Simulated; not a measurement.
# Property card for WO$_{2}$

WO₂:
```xyz
6
Lattice="4.9534 0.0000 0.0000 0.0000 4.9534 0.0000 0.0000 0.0000 2.6725" Properties=species:S:1:pos:R:3 pbc="T T T"
W      2.4767     2.4767     0.0000
W      0.0000     0.0000     1.3362
O      3.5641     3.5641     1.3362
O      1.3893     1.3893     1.3362
O      1.0874     3.8660     0.0000
O      3.8660     1.0874     0.0000
```

Space group P4_2/mnm (No. 136); conventional cell a = b = 4.9534 Å, c = 2.6725 Å, α = β = γ = 90.00°.

Method: plane-wave PAW PBEsol. The cell and atoms are relaxed at this level. Other levels are named where they apply.

**Cell and energy**

- Volume per atom = 10.93 Å³
- Density = 10.93 g/cm³
- Formation energy from the elements (no fitted shifts) = -1.91 eV/atom

**Electronic structure**

- Electronic character: metallic (no gap)
- Density of states at the Fermi level: 0.27 states/eV per atom (mean over ±0.08 eV)
- Gap with spin–orbit coupling: none (metallic)

**Magnetism**

Magnetic order: non-magnetic (starting moments vanished)

**Mechanics**

- Bulk modulus (Birch–Murnaghan fit): 311 GPa
- Pressure derivative B′: 4.5
- Elastic constants (relaxed ions, GPa): C11 = 457, C12 = 347, C13 = 169, C33 = 537, C44 = 156, C66 = 367
- Mechanical stability: stable (all eigenvalues of C positive)
- Hill bulk and shear moduli: 313 and 158 GPa
- Young's modulus: 405 GPa
- Poisson's ratio: 0.28
- Debye temperature from the elastic constants: 568 K

**Phonons**

* **Highest zone-centre frequency**: 734 cm⁻¹
* **Zone-centre stability**: no imaginary mode at Γ

The workflow started from a Materials Project entry (that database holds measured and hypothetical structures alike); the Crystallography Open Database files this formula in space group No. 136, but the cells were not matched. Its standing as an ambient phase is unchecked. The cell was relaxed with PBEsol under the symmetry of its start. The workflow began spin-polarised and lost its moments. No Hubbard U is applied. As this level gives no gap, shear constants depend on the k-mesh and smearing (Fermi–Dirac, 0.1 eV here). As this level gives no gap, phonon frequencies hold no LO–TO term and depend on the k-mesh and smearing (Fermi–Dirac, 0.1 eV here). The references are the lowest solids computed at this level, not always the standard phases (solids in place of the gases). Spin–orbit coupling is left out wherever it is not named.

Potentials: the later of the program's two PAW sets.
